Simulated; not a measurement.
WC-type AcS

Level of theory: DFT, r²SCAN, scalar-relativistic, no spin polarisation; plane waves to 600 eV with PAW datasets, Γ-centred 10×10×8 mesh, 0.05 eV Gaussian smearing; PAW files: the program's generated set soft_2.

Space group P-6m2 (No. 187). a = 4.097 Å, b = 4.097 Å, c = 4.007 Å, α = 90.00°, β = 90.00°, γ = 120.00°
| atom | site | symmetry | x | y | z |
| --- | --- | --- | --- | --- | --- |
| Ac | 1a | -6m2 | 0.0000 | 0.0000 | 0.0000 |
| S | 1f | -6m2 | 0.6667 | 0.3333 | 0.5000 |

The start was a prototype's sites filled with these elements, not a measured cell.

The cell above was scaled in volume, and shape and atoms were relaxed at each volume within its symmetry. Energies are counted from the cell above.

| V (Å³/atom) | ΔE (meV/atom) | P (GPa) |
| --- | --- | --- |
| 27.96 | 10.0 | 2.8 |
| 28.55 | 2.4 | 1.3 |
| 29.13 | 0.0 | 0.0 |
| 29.71 | 2.3 | -1.2 |
| 30.29 | ? | ? |
| 31.17 | 25.6 | -3.8 |

Fill in the withheld row.

ΔE (meV/atom): 8.8, P (GPa): -2.3.

What do the points give for the equilibrium volume, the bulk modulus and its pressure derivative (third-order Birch–Murnaghan)?

V0 = 29.13 Å³/atom, B0 = 64 GPa, B0′ = 3.9.

B0·V0 = 64.1 GPa × 29.13 Å³ = 11.66 eV/atom sets the scale: near the minimum ΔE ≈ ½ B0 V0 x², with x = V/V0 − 1, and a pressure of 0.6 GPa squeezes the volume by about 1 %. At the ends of the curve: x = −4.0 % predicts 9.3 meV/atom and the run gives 10.0; x = +7.0 % predicts 28.6 meV/atom and the run gives 25.6. The lopsidedness is anharmonic: atoms resist being pushed together more than being pulled apart.

Spin–orbit coupling, which matters for such heavy elements, is left out. The cell is a metal with an odd number of electrons, and spin polarisation wasn't tried.

Wall-clock times with 2 atoms in the input, where recorded: r2SCAN fixed-volume relaxation (5 runs), 26 to 38 s each; r2SCAN single point, 40 s. They ran on 2 threads (processor not recorded). This isn't a like-for-like benchmark. The program was a development build.
